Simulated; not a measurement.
The end point of a relaxation of NbN. Space group P6₃/mmc (No. 194), NiAs type. These are PBE (plane waves to 420 eV, PAW, scalar-relativistic) values and carry that method's errors.

```cif
data_N2Nb2
_chemical_formula_sum 'N2 Nb2'
_space_group_name_H-M_alt 'P 1'
_space_group_IT_number 1
_cell_length_a 2.98347
_cell_length_b 2.98347
_cell_length_c 5.56811
_cell_angle_alpha 90.000
_cell_angle_beta 90.000
_cell_angle_gamma 120.000
loop_
_space_group_symop_operation_xyz
  'x, y, z'
loop_
_atom_site_label
_atom_site_type_symbol
_atom_site_fract_x
_atom_site_fract_y
_atom_site_fract_z
_atom_site_occupancy
N1 N 0.00000 0.00000 0.00000 1
N2 N 0.00000 0.00000 0.50000 1
Nb1 Nb 0.33333 0.66667 0.75000 1
Nb2 Nb 0.66667 0.33333 0.25000 1
```

```yaml
volume_per_atom: 10.73 Å³
shortest_distances: N–Nb 2.21 Å; N–N 2.78 Å; Nb–Nb 2.98 Å
k-mesh: 18×18×9
```

No spin polarisation in the result.

The run could not lose the symmetry of its start.

The first start was generated by a random draw of sites in a space group. A measured structure of NbN has the same space group, P6₃/mmc (No. 194); the sites were not compared with it. Another known form has space group No. 225.
